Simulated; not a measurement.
Input:

Input:
```yaml
crystal:
  lattice:
    - [0.0, 1.7801306017, 1.7801306017]
    - [1.7801306017, 0.0, 1.7801306017]
    - [1.7801306017, 1.7801306017, 0.0]
  atoms:
    - { symbol: C, position: [0.5, 0.5, 0.5] }
    - { symbol: C, position: [0.75, 0.75, 0.75] }
kpoints:
  mp_grid: { grid: [13, 13, 13] }
  band_path:
    path:
      - [[0.0, 0.0, 0.0], [0.5, 0.0, 0.5], [0.625, 0.25, 0.625]]  # Γ-X-U
      - [[0.375, 0.375, 0.75], [0.0, 0.0, 0.0], [0.5, 0.5, 0.5], [0.5, 0.25, 0.75], [0.5, 0.0, 0.5]]  # K-Γ-L-W-X
      - [VBM, CBM]
    npoints: 18
hamiltonian:
  xc: r2scan
  pseudopotentials: { kind: paw }
scf:
  n_extra_bands: 8
  convergence: { dr2_threshold: 0.0000000001 }
  occupations: { method: fixed }
checkpoint: { write: static.run }
output:
  forces: true
  stress: true
  eigenvalues: true
  cutoff_correction: 700 eV
  dos:
    e_range: [-15.0, 12.0]
    de: 0.05
    nscf_kmesh: { grid: [20, 20, 20] }
    projected: { site_lists: { cell: [C] } }
```

Output (shortened):

```
Pseudopotential: C, paw, valence charge 4
Functional definition: r2SCAN
Crystal: 2 atoms, lattice volume = 11.282 Å³
Basis set: ecut = 500 eV, 283 PW (Γ), exchange–correlation on 80×80×80 points (64 copies of the dense FFT grid, shifted against one another)
Bands: 12, of which v1, the nominal top of the filled ones, is band 4 counted from 1 (3 counted from 0)
Symmetry: 48 space group operations
Space group: Fd-3m (ITA 227), of the structure as read, at distance tolerance 2.2e-5 Å
k-points: 84 of 2197
SCF iter   1: F=—  HF=-503.055240 eV  |F-HF|=—  |Δ(HF+E_count)|=         —  Δρ=8.88e-3  dr2=2.40e-3  dr2_τ=3.87e-1  ethr=1.77e-3  ⟨swp⟩=4.0  Hψ=4999  notcnv=0  defer=456
preconditioner: auto → none
SCF iter   2: F=—  HF=-503.111471 eV  |F-HF|=—  |Δ(HF+E_count)|=   5.62e-2  Δρ=5.57e-3  dr2=9.65e-4  dr2_τ=5.84e-5  ethr=3.00e-5  ⟨swp⟩=2.5  Hψ=2242  notcnv=0  defer=497
SCF iter   3: F=—  HF=-503.111499 eV  |F-HF|=—  |Δ(HF+E_count)|=   2.80e-5  Δρ=1.81e-3  dr2=1.11e-4  dr2_τ=1.59e-5  ethr=1.21e-5  ⟨swp⟩=3.0  Hψ=1177  notcnv=0  defer=501
SCF iter   4: F=—  HF=-503.111530 eV  |F-HF|=—  |Δ(HF+E_count)|=   3.13e-5  Δρ=3.58e-4  dr2=4.31e-6  dr2_τ=2.89e-7  ethr=1.39e-6  ⟨swp⟩=1.4  Hψ=835  notcnv=0  defer=316
SCF iter   5: F=—  HF=-503.111533 eV  |F-HF|=—  |Δ(HF+E_count)|=   3.42e-6  Δρ=8.90e-5  dr2=2.71e-7  dr2_τ=3.07e-8  ethr=5.38e-8  ⟨swp⟩=1.3  Hψ=809  notcnv=0  defer=257
SCF iter   6: F=—  HF=-503.111533 eV  |F-HF|=—  |Δ(HF+E_count)|=   5.47e-8  Δρ=5.51e-6  dr2=9.65e-10  dr2_τ=1.60e-10  ethr=3.38e-9  ⟨swp⟩=2.2  Hψ=1085  notcnv=0  defer=257
SCF iter   7: F=-503.111533 eV  HF=-503.111533 eV  |F-HF|=1.16e-11  |Δ(HF+E_count)|=  9.81e-10  Δρ=7.37e-7  dr2=1.80e-11  dr2_τ=2.87e-12  ethr=1.25e-12  ⟨swp⟩=9.4  Hψ=5190  notcnv=0
SCF 1 converged in 7 iterations: F = -503.111533 eV  dr2 = 1.80e-11
NSCF: frozen V_eff on 16 k-points
NSCF: frozen V_eff on 16 k-points
NSCF: frozen V_eff on 16 k-points
NSCF: frozen V_eff on 6 k-points
NSCF: frozen V_eff on 7 k-points
NSCF: frozen V_eff on 4 k-points
NSCF: frozen V_eff on 7 k-points
NSCF: frozen V_eff on 4 k-points
NSCF: frozen V_eff on 7 k-points
NSCF: frozen V_eff on 2 k-points
NSCF: frozen V_eff on 5 k-points
NSCF: frozen V_eff on 5 k-points
NSCF: frozen V_eff on 2 k-points
NSCF: frozen V_eff on 5 k-points
NSCF: frozen V_eff on 4 k-points
NSCF: frozen V_eff on 129 k-points
NSCF: frozen V_eff on 256 k-points
SCF converged after 7 iterations
Free energy (F): -503.111533 eV
Harris-Foulkes:  -503.111533 eV  (|F-HF|=1.16e-11)
Internal energy: -503.111533 eV  (E = F + TS)
E sigma→0 (E₀):  -503.111533 eV
Estimated correction to a cutoff of 700 eV: -0.003878 eV
Fermi energy:    13.387223 eV
--- Per-component energies (eV) ---
  E_band       = 30.780257
  E_kinetic    = 184.520442
  E_local      = -120.750614  (includes V_loc(G=0)·N_el)
  E_nonlocal   = 52.587287
  E_hartree    = 26.605357
  E_xc         = -95.961855
  E_vxc        = -132.609172  (∫ρ·V_xc dr)
  E_paw        = -201.468044  (= ΣΔE_a)
  E_vpaw       = -13.175545  (= ΣTr[D̂ρ^β])
  E_aug_tail   = 0.000008  (compensation charges beyond the density's cutoff)
  E_vtau       = 6.997144  (kinetic-family band-sum trace: ∫τ·v_τ [+ j·A + Jᵃ·Aᵃ] dr)
  E_ewald      = -348.594567
  E_core_change = -0.049547  (= ΣΔE_core)
  E_smearing   =  0.000000  (= −TS)
  E_closure    = 0.000000  (closes the sum)
  Σ components = -503.111533   (vs F -503.111533, Δ=0.00e0)
  [band-id]    e_kinetic+e_local+e_nonlocal+2·e_hartree+e_vxc+e_vpaw+e_augmentation_tail+e_vtau = 30.780264   (vs E_band 30.780257, Δ=7.12e-6)
--- Forces (eV/Å), atoms counted from 1 ---
  atom   1  C      0.00000000     0.00000000     0.00000000
  atom   2  C      0.00000000     0.00000000     0.00000000
  max |Σ_I F_I| component: 7.40e-17 eV/Å
--- Stress (GPa, compression-positive) ---
        0.013574       0.000000       0.000000
        0.000000       0.013574       0.000000
        0.000000       0.000000       0.013574
  P = ⅓ Tr σ = 0.0136 GPa (0.136 kbar)
--- Band table (eV; the first three rows and the last of 84) ---
  k-point 0: bands = ["-9.3610", "13.3872", "13.3872", "13.3872", "19.2828", "19.2828", "19.2828", "27.2909", "33.8165", "40.7781", "40.7781", "42.2580"]
  k-point 1: bands = ["-9.1893", "12.2435", "13.0893", "13.0893", "19.6736", "19.6736", "19.9566", "27.4640", "34.1159", "38.9013", "38.9013", "41.6075"]
  k-point 2: bands = ["-8.6761", "9.8244", "12.4185", "12.4185", "20.5579", "20.5579", "21.0310", "27.9682", "34.7811", "37.2726", "37.2726", "40.6110"]
  k-point 83: bands = ["-0.2828", "1.2495", "4.2967", "5.3205", "24.2329", "24.2843", "26.1197", "27.5756", "35.0363", "36.9321", "44.2076", "46.2483"]
```

Cost: about 5 core-seconds (a rough figure) on shared cores.

The cell was relaxed with r²SCAN under the symmetry of its start.

Potentials: the later of the program's two PAW sets.

The program is a plane-wave DFT code.
